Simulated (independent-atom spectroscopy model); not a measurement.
## SmInIr: electron backscattering and penetration

Material: SmInIr, density 11.511 g/cm³ (from a DFT-relaxed cell). Monte Carlo simulation with 6000 electron tracks, free-atom Dirac elastic cross sections and the Joy-Luo stopping power; no straggling, secondaries or channelling.

Beam tilt 0° from the normal.

```
beam (keV)  backscatter coefficient  mean exit energy / beam energy  depth holding 99 % of tracks (nm)  median deposition depth (nm)  radius holding 90 % of exits (nm)
         5                     0.43                            0.75                                110                            31                                 51
        10                     0.44                            0.76                                300                            84                                140
        30                     0.46                            0.77                               1600                           470                                820
```

Run: 1.6 s of CPU time on 1 thread of Intel(R) Xeon(R) Processor @ 2.60GHz (shared host), peak memory 0.87 GiB.
